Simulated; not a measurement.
Mg2Sn (antifluorite type, space group Fm-3m) is sheared across one {100} plane: the third cell vector gains the shift, so faults repeat every 10.2 Å. The cut lies between planes 1.70 Å apart; the cell height is held.

```xyz
9
Lattice="4.8197 0.0000 0.0000 0.0000 4.8197 0.0000 2.4099 2.4099 10.2242" Properties=species:S:1:pos:R:3 pbc="T T T"
Sn     2.2090     2.2090     9.3722
Sn     2.2090     2.2090     2.5560
Sn     4.6189     4.6189     5.9641
Mg     4.6189     2.2090     0.8520
Mg     2.2090     4.6189     4.2601
Mg     4.6189     2.2090     7.6681
Mg     2.2090     4.6189     0.8520
Mg     4.6189     2.2090     4.2601
Mg     2.2090     4.6189     7.6681
```

In-plane vectors a = (4.820, 0.000) Å, b = (0.000, 4.820) Å, area 23.23 Å². The shift is s times the vector a (length 4.820 Å), so s = 1 restores the start. Atoms relax along the normal only. γ = [E(shift) − E(0)] / area.

Level of theory: PBE (plane waves to 420 eV, PAW, scalar-relativistic). k mesh 8×8×8 (Γ-centred), Fermi-Dirac smearing 0.05 eV. Energies are extrapolated to zero smearing. Some relaxations began with atoms very close together and may have settled on another branch. With partly filled bands, the k mesh leaves noise in γ, roughly 0.02 J/m² as judged from a few cases. Faults lie only 10.2 Å apart, and holding the cell height raises γ above its relaxed value. At this level the bands of Mg2Sn touch or barely overlap; measurements give the solid a gap. Mg2Sn was relaxed with its symmetry unable to fall. The zero of γ is zero shift. The last digit holds for this mesh only.

| s | γ (J/m²) |
|---|---|
| 0.000 | 0.00 |
| 0.083 | 0.11 |
| 0.167 | 0.35 |
| 0.250 | 0.61 |
| 0.333 | 0.86 |
| 0.417 | withheld |
| 0.500 | 1.10 |
| 0.583 | withheld |
| 0.667 | 0.86 |
| 0.750 | 0.61 |
| 0.833 | 0.35 |
| 0.917 | 0.11 |

### Question
Fit a Fourier form (three harmonics of 1 − cos and sin) to the given rows and predict γ at s = 0.583.

### Answer
Least squares on the 10 given rows: γ = (0.536)·[1 − cos(2πs)] + (0.033)·[1 − cos(4πs)] + (0.015)·[1 − cos(6πs)], in J/m²; root-mean-square residual 0.005 J/m². At 0.583 the fit gives 1.03 J/m²; the calculation gives 1.04 J/m², so the interpolation is off by -0.01 (-1.0 %). 

(The slope of γ gives the shear force per area between the displaced halves; near zero shift its curvature is an elastic stiffness.)
